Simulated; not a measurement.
## Formation energy of AlB2-type AcSi₂

Method: PBEsol, scalar-relativistic; no spin polarisation; PAW, 600 eV, Γ-centred 8×8×8 mesh, 0.05 eV Gaussian smearing; PAW files: the program's generated set soft_2.

The structure was built from a prototype; whether the compound forms in it isn't claimed.

Symmetry: P6/mmm, No. 191, hexagonal system. Conventional cell: a = 4.153 Å, b = 4.153 Å, c = 4.576 Å, α = 90.00°, β = 90.00°, γ = 120.00°. Ac (site symmetry 6/mmm) is surrounded by 12 Si at 3.31 Å. Si (site symmetry -6m2) has 3 Si at 2.40 Å as nearest neighbours. (Neighbours are counted to 15 % beyond the shortest distance.)

The elements were computed in their standard states with the same datasets, cutoff and functional (metals past bismuth relaxed, though not below 94.5 % of their measured volumes, the rest of the way estimated from pressure and bulk modulus). Total energies depend on the potentials used, so only differences within one code and one set of settings carry meaning.

Energy of the relaxed cell (3 atoms, smearing extrapolated to zero): -17103.155 eV. Elements, in eV/atom: Ac -15858.377, Si -621.493.

Problem. What is the formation energy?

Solution. [-17103.155 − (1 × -15858.377 + 2 × -621.493)] / 3 = -0.60 eV/atom, or -58 kJ per mole of atoms.

The value is for 0 K, without zero-point energy. A negative value shows stability against the elements alone, not against other compounds or structures.

With 29 valence electrons in the calculation's cell and no magnetic order, the bands, two electrons each, can't all be full or empty: band theory demands a metal.

Scalar-relativistic only: spin–orbit splittings of the heavy atoms' levels are missing. Spin polarisation wasn't tried.

Wall-clock times with 3 atoms in the input, where recorded: PBEsol fixed-volume relaxation (4 runs), 5.9 to 9.1 s each; PBEsol single point, 12 s. They ran on 4 threads (processor not recorded). Each time covers all that its run computed. The program was a development build.
